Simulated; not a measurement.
# NaNiO2, relaxation

Run with:

```bash
dft run input.yaml --threads 2 --pin off --max-ram 4096MiB --backend cpu --events-out ev --progress --plain --runs-dir out
```

input.yaml:

```yaml
crystal:
  lattice:
    - [2.780843, 4.330059, -0.039245]
    - [2.714512, -1.402147, 0.030799]
    - [-0.767572, -1.377137, -5.123921]
  atoms:
    - { symbol: O, position: [0.230782, 0.555902, 0.20513] }
    - { symbol: O, position: [0.754702, 0.024746, 0.196842] }
    - { symbol: O, position: [0.272813, 0.988991, 0.806813] }
    - { symbol: O, position: [0.75372, 0.501625, 0.786444] }
    - { symbol: Ni, position: [0.998134, 0.998203, 0.997094], spin: 2.0 }
    - { symbol: Ni, position: [0.494994, 0.500366, 0.993297], spin: 2.0 }
    - { symbol: Na, position: [0.981589, 0.492943, 0.491142] }
    - { symbol: Na, position: [0.496539, 0.005347, 0.486752] }
kpoints:
  mp_grid: { grid: [4, 6, 4], shift: [0.0, 0.0, 0.5] }
magnetization:
  spin_polarized: true
scf:
  occupations: { method: gaussian, width: 0.2136 }
  lower_state_search: "off"
hamiltonian:
  pseudopotentials: { kind: paw }
  xc: pbe
basis:
  ecutwfc: 420
  fft_grid_basis: typed
relax:
  max_steps: 80
  cell: { p_target: 0.0 }
  f_tol: 0.03
output:
  forces: true
  stress: true
  eigenvalues: true
  populations: true
  elf: true
  write_potential: true
  volumetric_format: npy
  dos:
    e_range: [-12, 8]
    de: 0.05
    projected: { site_lists: { Na: [Na], Ni: [Ni], O: [O] } }
  bader: false
checkpoint:
  read: saved_state
```

Origin of the cell: a strained cell with displaced atoms, so it need not be a known compound.

The saved state is a converged single point of the same cell, with its larger moments on Ni5 up, Ni6 up.

Steps («new basis» is an SCF on plane waves selected anew at the same cell):

```csv
step,ΔF (meV/atom),max force component (eV/Å),P (GPa),volume (Å³),SCF iterations,step was
1,0.0,0.942,0.40,80.41,14,accepted
2,-19.1,0.751,0.07,80.98,12,accepted
3,-23.0,0.331,0.46,83.61,13,accepted
4,-33.1,0.109,-0.73,82.06,13,accepted
5,-33.8,0.033,0.62,81.26,11,accepted
6,-33.8,0.003,0.04,81.66,9,accepted
7,-33.7,0.001,0.00,81.68,8,accepted
8,-34.7,0.001,0.15,81.68,12,new basis
9,-34.6,0.003,-0.03,81.82,7,accepted
10,-34.6,0.004,0.00,81.81,7,accepted
11,-34.7,0.004,0.01,81.81,10,new basis
```

Step 1, with forces in eV/Å:

```xyz
8
Lattice="2.781 4.330 -0.039 2.715 -1.402 0.031 -0.768 -1.377 -5.124" Properties=species:S:1:pos:R:3:forces:R:3 pbc="T T T" step=1
O     1.993   -0.063   -1.043   -0.137    0.802    0.600
O     2.015    2.962   -1.037   -0.176   -0.942    0.538
O     2.824   -1.317   -4.114   -0.499   -0.510   -0.239
O     2.854    1.477   -4.044   -0.702    0.435   -0.923
Ni    4.720    1.549   -5.117    0.789   -0.281    0.675
Ni    1.972    0.074   -5.094    0.286    0.352   -0.289
Na    3.691    2.883   -2.540    0.304    0.341   -0.228
Na    1.022    1.472   -2.513    0.135   -0.197   -0.134
```

Step 2, with forces in eV/Å:

```xyz
8
Lattice="2.712 4.324 -0.020 2.703 -1.436 0.007 -0.721 -1.416 -5.189" Properties=species:S:1:pos:R:3:forces:R:3 pbc="T T T" step=2
O     1.976   -0.062   -1.031   -0.168    0.572    0.292
O     1.974    2.918   -1.022   -0.211   -0.575    0.352
O     2.822   -1.405   -4.197   -0.321   -0.333    0.044
O     2.817    1.448   -4.117   -0.481    0.179   -0.637
Ni    4.685    1.462   -5.191    0.751   -0.112    0.601
Ni    1.991    0.016   -5.153    0.121    0.179   -0.421
Na    3.666    2.858   -2.568    0.204    0.187   -0.160
Na    1.001    1.441   -2.552    0.105   -0.096   -0.070
```

Step 3, with forces in eV/Å:

```xyz
8
Lattice="2.828 4.212 -0.048 2.821 -1.404 -0.039 -0.675 -1.398 -5.261" Properties=species:S:1:pos:R:3:forces:R:3 pbc="T T T" step=3
O     2.124   -0.001   -1.036   -0.155   -0.234   -0.175
O     2.129    2.780   -1.047   -0.126    0.218   -0.165
O     2.867   -1.418   -4.235    0.240    0.088    0.081
O     2.874    1.395   -4.267    0.331   -0.010    0.320
Ni    5.005    1.395   -5.323   -0.223    0.016   -0.215
Ni    2.174   -0.009   -5.285    0.034   -0.052    0.114
Na    3.946    2.806   -2.679   -0.075   -0.050    0.032
Na    1.105    1.393   -2.640   -0.026    0.025    0.008
```

Step 4, with forces in eV/Å:

```xyz
8
Lattice="2.749 4.301 -0.013 2.742 -1.430 -0.004 -0.720 -1.425 -5.215" Properties=species:S:1:pos:R:3:forces:R:3 pbc="T T T" step=4
O     2.007   -0.016   -1.006   -0.003    0.031    0.086
O     2.008    2.856   -1.005   -0.014   -0.015    0.085
O     2.814   -1.440   -4.190   -0.041    0.053    0.006
O     2.816    1.434   -4.179   -0.071   -0.053   -0.109
Ni    4.791    1.431   -5.206    0.029    0.018   -0.033
Ni    2.044   -0.002   -5.199    0.043   -0.043    0.006
Na    3.770    2.856   -2.591    0.042    0.017   -0.033
Na    1.030    1.423   -2.589    0.016   -0.008   -0.008
```

Step 5, with forces in eV/Å:

```xyz
8
Lattice="2.721 4.295 -0.007 2.716 -1.429 0.001 -0.721 -1.424 -5.221" Properties=species:S:1:pos:R:3:forces:R:3 pbc="T T T" step=5
O     1.971   -0.013   -0.992    0.009   -0.001   -0.028
O     1.974    2.849   -0.995    0.012    0.000   -0.033
O     2.784   -1.436   -4.184   -0.012   -0.002    0.030
O     2.787    1.426   -4.188   -0.014    0.004    0.030
Ni    4.737    1.427   -5.204    0.003    0.000    0.003
Ni    2.019   -0.005   -5.200    0.000   -0.003   -0.002
Na    3.739    2.854   -2.594    0.002    0.001    0.000
Na    1.021    1.421   -2.590    0.000    0.001    0.000
```

Step 8, with forces in eV/Å:

```xyz
8
Lattice="2.733 4.297 -0.010 2.727 -1.430 -0.002 -0.719 -1.425 -5.224" Properties=species:S:1:pos:R:3:forces:R:3 pbc="T T T" step=8
O     1.987   -0.013   -0.996    0.000    0.001    0.001
O     1.990    2.850   -1.000    0.000    0.001    0.001
O     2.793   -1.438   -4.188    0.000   -0.001   -0.001
O     2.796    1.426   -4.192    0.000   -0.001   -0.001
Ni    4.762    1.427   -5.212    0.000    0.000    0.000
Ni    2.032   -0.006   -5.206    0.000    0.000    0.000
Na    3.758    2.855   -2.599    0.000    0.000    0.000
Na    1.028    1.421   -2.593    0.000    0.000    0.000
```

Step 11, with forces in eV/Å:

```xyz
8
Lattice="2.729 4.295 -0.007 2.729 -1.432 -0.006 -0.714 -1.431 -5.233" Properties=species:S:1:pos:R:3:forces:R:3 pbc="T T T" step=11
O     1.988   -0.014   -0.999   -0.001   -0.004    0.000
O     1.988    2.849   -0.999   -0.001   -0.004    0.000
O     2.798   -1.447   -4.198    0.001    0.004    0.000
O     2.798    1.417   -4.199    0.001    0.004    0.000
Ni    4.765    1.417   -5.221    0.000    0.000    0.000
Ni    2.036   -0.014   -5.215    0.000    0.000    0.000
Na    3.758    2.849   -2.602    0.000    0.000    0.000
Na    1.028    1.417   -2.596    0.000    0.000    0.000
```

```yaml
Free_energy_lowered_by: 34.7 meV/atom
Volume_change: 1.74 %
Final_pressure: 0.01 GPa
Relaxation_steps_listed: 11
Site_moments_at_the_end_small_spheres_which_read_low: Ni5 +0.7, Ni6 +0.7 μB
Total_moment: 2.00 μB
```

Caveats: the k mesh is coarse if the cell is a metal; wide smearing.

It ran for 3.3 min on 2 threads of Intel(R) Xeon(R) Platinum 8488C (Sapphire Rapids), with other jobs on the host, peak memory 0.68 GiB, from a saved density.
